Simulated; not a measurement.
LuNi5:
```
LuNi5
1.0
    4.78425     0.00000     0.00000
   -2.39213     4.14329     0.00000
    0.00000     0.00000     3.90958
Lu Ni
1 5
Cartesian
  0.00000   0.00000   0.00000
 -1.19606   2.07164   1.95479
  2.39213   0.00000   1.95479
  1.19606   2.07164   1.95479
  0.00000   2.76219   0.00000
  2.39213   1.38110   0.00000
```
The run started spin-polarised and ended ferrimagnetic, with a small Lu moment opposite to those of Ni.

Relaxed with r²SCAN.

Question: Which orbitals make up the states near the Fermi level at the r²SCAN level (PAW)?

Answer: Within 0.5 eV of the Fermi level: Ni 3d 85 %, Ni 4s 5 %. Projections are on Löwdin-orthogonalised atomic valence shells; empty p or d shells of many metals are not among them.

Question: Tabulate the density of states.

Answer: States/eV per cell of 6 atoms, in 0.25 eV bins, energy from the Fermi level.

| E (eV) | total | Ni 3d | Lu 4f | Lu 5d |
|---|---|---|---|---|
| -7.85 | 0.45 | 0.01 | 0.00 | 0.01 |
| -7.60 | 0.53 | 0.02 | 0.00 | 0.02 |
| -7.35 | 0.61 | 0.03 | 0.00 | 0.02 |
| -7.10 | 0.72 | 0.04 | 0.00 | 0.03 |
| -6.85 | 0.90 | 0.07 | 0.00 | 0.05 |
| -6.60 | 0.93 | 0.08 | 0.00 | 0.06 |
| -6.35 | 0.83 | 0.09 | 0.00 | 0.07 |
| -6.10 | 0.90 | 0.10 | 0.00 | 0.11 |
| -5.85 | 1.27 | 0.17 | 0.00 | 0.20 |
| -5.60 | 1.41 | 0.24 | 0.01 | 0.24 |
| -5.35 | 1.44 | 0.32 | 0.01 | 0.24 |
| -5.10 | 1.76 | 0.58 | 0.05 | 0.26 |
| -4.85 | 3.47 | 1.75 | 0.34 | 0.33 |
| -4.60 | 51.69 | 2.60 | 47.86 | 0.23 |
| -4.35 | 9.13 | 2.12 | 5.82 | 0.22 |
| -4.10 | 5.77 | 3.49 | 0.68 | 0.31 |
| -3.85 | 6.79 | 4.99 | 0.31 | 0.39 |
| -3.60 | 11.19 | 8.85 | 0.29 | 0.65 |
| -3.35 | 11.99 | 10.31 | 0.16 | 0.57 |
| -3.10 | 11.97 | 10.71 | 0.10 | 0.49 |
| -2.85 | 10.20 | 9.03 | 0.07 | 0.43 |
| -2.60 | 13.53 | 12.14 | 0.06 | 0.44 |
| -2.35 | 13.56 | 12.04 | 0.04 | 0.43 |
| -2.10 | 13.19 | 11.51 | 0.03 | 0.62 |
| -1.85 | 12.47 | 11.16 | 0.03 | 0.51 |
| -1.60 | 9.43 | 8.42 | 0.02 | 0.45 |
| -1.35 | 12.92 | 12.09 | 0.02 | 0.37 |
| -1.10 | 15.46 | 14.84 | 0.02 | 0.26 |
| -0.85 | 15.74 | 15.00 | 0.02 | 0.30 |
| -0.60 | 14.32 | 13.59 | 0.01 | 0.26 |
| -0.35 | 8.22 | 7.38 | 0.01 | 0.26 |
| -0.10 | 4.80 | 3.92 | 0.00 | 0.25 |
| 0.15 | 4.14 | 3.26 | 0.00 | 0.28 |
| 0.40 | 4.61 | 3.55 | 0.00 | 0.38 |
| 0.65 | 3.39 | 2.21 | 0.00 | 0.44 |
| 0.90 | 2.40 | 1.03 | 0.00 | 0.54 |
| 1.15 | 2.28 | 0.95 | 0.00 | 0.53 |
| 1.40 | 3.05 | 1.15 | 0.00 | 0.88 |
| 1.65 | 3.43 | 1.16 | 0.00 | 1.22 |
| 1.90 | 4.13 | 1.35 | 0.00 | 1.54 |
| 2.15 | 3.35 | 0.90 | 0.00 | 1.47 |
| 2.40 | 1.96 | 0.48 | 0.00 | 0.84 |
| 2.65 | 1.63 | 0.37 | 0.00 | 0.70 |
| 2.90 | 1.79 | 0.37 | 0.00 | 0.77 |
| 3.15 | 2.79 | 0.52 | 0.00 | 1.31 |
| 3.40 | 2.09 | 0.35 | 0.00 | 1.04 |
| 3.65 | 2.67 | 0.43 | 0.00 | 1.56 |
| 3.90 | 1.19 | 0.17 | 0.00 | 0.71 |
| 4.15 | 1.70 | 0.23 | 0.00 | 1.11 |
| 4.40 | 2.71 | 0.36 | 0.00 | 1.80 |
| 4.65 | 1.72 | 0.20 | 0.00 | 1.13 |

Space group P6/mmm. The workflow started from a Materials Project entry (that database holds measured and hypothetical structures alike); the Crystallography Open Database files this formula in space group No. 191, but the cells were not matched. Whether it is the stable phase at ambient conditions was not checked. The cell was relaxed with r²SCAN under the symmetry of its start, as lowered by the spin order; whether a distortion lowers the energy is not shown. The final state is ferrimagnetic, the only order run, not a proven ground state. Other orbital occupations within this spin state were not tried. For itinerant 3d metals, meta-GGAs of the SCAN family and hybrids are commonly reported to give too large moments. Spin–orbit coupling is left out wherever it is not named.

Potentials: the later of the program's two PAW sets.
